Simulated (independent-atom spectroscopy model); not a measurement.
Simulated primary fluorescence of a thick homogeneous sample (Sherman equation, xraylib cascade cross sections); no secondary enhancement or detector response. Only a fixed set of main lines is modelled (Kα, Kβ; from Sc Lℓ, Lη, Lα, Lβ1-4,6,15, Lγ1-3; from Gd Mα and Mβ, which are rough), and Siegbahn partners within 80 eV are merged at their weighted mean. Lines under 1 keV or 0.3 % are left out. Conditions: 17.479 keV photons, incidence 45°, take-off 45° from the surface.

Question: Every element of the compound shows at least one peak. Which elements are present, and in what ratio?

| energy (keV) | relative intensity |
| --- | --- |
| 1.188 | 0.31 |
| 1.522 | 0.42 |
| 6.545 | 1.3 |
| 7.411 | 35.9 |
| 7.580 | 0.60 |
| 8.313 | 4.8 |
| 8.402 | 26.5 |
| 8.456 | 0.46 |
| 8.537 | 6.7 |
| 8.757 | 7.9 |
| 9.780 | 3.7 |
| 9.876 | 100.0 |
| 10.121 | 1.9 |
| 10.980 | 13.0 |

Answer: Yb₃Ge₅. Assignments: 1.188 Ge Lα1,2, 1.522 Yb Mα1,2, 6.545 Yb Lℓ, 7.411 Yb Lα1,2, 7.580 Yb Lη, 8.313 Yb Lβ4, 8.402 Yb Lβ1, 8.456 Yb Lβ6, 8.537 Yb Lβ3, 8.757 Yb Lβ2,15, 9.780 Yb Lγ1, 9.876 Ge Kα1,2, 10.121 Yb Lγ2,3, 10.980 Ge Kβ1,3. In a thick sample the intensity ratios also depend on absorption in the matrix, so the composition follows only by matching a full calculation.
